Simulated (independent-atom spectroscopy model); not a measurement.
## Electron mean free paths of Sm₂Si₃Pt

Material: Sm₂Si₃Pt, density 7.933 g/cm³ (from a DFT-relaxed cell). Computed with TPP-2M (inelastic) and free-atom Dirac partial waves (elastic, transport); the effective attenuation length for overlayers is L = λ(1 − 0.738 ω) with albedo ω = λ/(λ + λ_tr). The TPP-2M gap parameter is set to 0, which shortens the paths if the solid is an insulator. Both formulas are extrapolated above 2 keV.

TPP-2M valence count per formula unit: 40; free-electron plasmon energy 21.3 eV.

```
energy (eV)  inelastic λ (nm)  elastic (nm)  transport (nm)  albedo  attenuation length (nm)
        184             0.606         0.346            1.55   0.280                    0.480
        200             0.631         0.362            1.63   0.280                    0.501
        300             0.792         0.457            1.98   0.286                    0.625
        700              1.39         0.733            3.56   0.282                     1.10
       1000              1.81         0.893            5.00   0.266                     1.46
       1400              2.34          1.08            7.23   0.244                     1.92
       3000              4.27          1.69            18.5   0.188                     3.68
       6290              7.85          2.69            51.5   0.132                     7.09
```
